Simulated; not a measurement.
MgAl₂O₄ (spinel, space group No. 227) under volume change, DFT-LDA with PAW potentials, atoms relaxed at each volume in a fixed cubic cell.

```tsv
V (Å³/atom)	E − E(relaxed) (meV/atom)	P (GPa)	gap on the k-mesh (eV)
8.393	55.3	23.12	6.49
8.669	23.3	14.20	6.15
8.946	5.5	6.55	5.83
9.223	0.0	-0.02	5.52
9.499	5.0	-5.66	5.24
9.776	[?]	[?]	[?]
10.053	[?]	[?]	[?]
```

### Question
Fill in the missing entries.

### Answer

- 9.776, E − E(relaxed) (meV/atom): 19.1
- 9.776, P (GPa): -10.51
- 9.776, gap on the k-mesh (eV): 4.96
- 10.053, E − E(relaxed) (meV/atom): 40.9
- 10.053, P (GPa): -14.68
- 10.053, gap on the k-mesh (eV): 4.71

### Question
What does a third-order Birch–Murnaghan fit give for V₀, B₀ and B′?

### Answer
V₀ = 9.22 Å³/atom, B₀ = 203 GPa, B′ = 4.1.

### Question
How does the gap respond to pressure near equilibrium?

### Answer
dE_g/d ln V ≈ -9.8 eV, so dE_g/dP = −(dE_g/d ln V)/B₀ ≈ 49 meV/GPa (for the gap sampled on this mesh).

Space group Fd-3m (spinel). The cell was relaxed with LDA under the symmetry of its start; phonons on a q-mesh show no instability.

Potentials: the later of the program's two PAW sets.
